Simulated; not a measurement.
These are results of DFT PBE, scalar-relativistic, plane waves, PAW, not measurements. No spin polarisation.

A search for GaBiSe₄ relaxed 31 candidates briefly (structure types from databases with the species swapped, cells proposed by chemical analogy and random cells on Wyckoff sites, of up to 12 atoms) and refined the best few, then tested the leader with random kicks.

The zero of energy is the elements' standard structures at the same level; no fitted shifts are applied.

Question: What is the best cell found for GaBiSe₄?

Answer: Space group P2/c (No. 13), monoclinic, a = 5.587 Å, b = 10.793 Å, c = 6.877 Å, β = 103.5°. Ga is surrounded by 4 Se at 2.40–2.52 Å; Bi is surrounded by 2 Se at 2.69 Å and 4 Se at 3.25–3.28 Å; Se on its first site has 1 Ga at 2.40 Å and 1 Bi at 2.69 Å; around Se on its second site lie 1 Se at 2.42 Å and 1 Ga at 2.52 Å. It came from a cell proposed by chemical analogy (P2/c). The next of the refined candidates lies 24 meV/atom higher. Its energy over the elements is −0.268 eV/atom, and it has a gap of 0.52 eV on the mesh. Its phonons weren't computed. With its atoms moved at random it came back. 4 other screened cells within 0.15 eV/atom of the leader went unrefined.

```
Ga Bi Se
1.0
     5.58671    0.00000    0.00000
     0.00000   10.79349    0.00000
    -1.60511    0.00000    6.68657
Ga Bi Se
2 2 8
Direct
  0.50000 0.21991 0.75000
  0.50000 0.78009 0.25000
  0.00000 0.17625 0.25000
  0.00000 0.82375 0.75000
  0.79697 0.34489 0.97325
  0.20303 0.34489 0.52675
  0.67932 0.06572 0.54863
  0.32067 0.06572 0.95137
  0.79697 0.65511 0.47325
  0.20303 0.65511 0.02675
  0.32067 0.93428 0.45137
  0.67932 0.93428 0.04863
```

It is the lowest that this search found, not a proven ground state; larger cells weren't tried, and a mixture of other phases may lie lower. Weakly bound directions are ill-defined at this level, which has no dispersion term. Spin–orbit coupling, which can matter for Bi, is left out. Kohn–Sham gaps at this level usually fall short of measured ones. The missing spin–orbit coupling can work the other way here. The reference form of Se is held partly by dispersion forces, which this level lacks. The runs of the search kept here took about 340 CPU minutes on Intel(R) Xeon(R) Processor @ 2.70GHz, a shared host. Some types were kept out of the candidates beforehand, so the set may lack a known form.
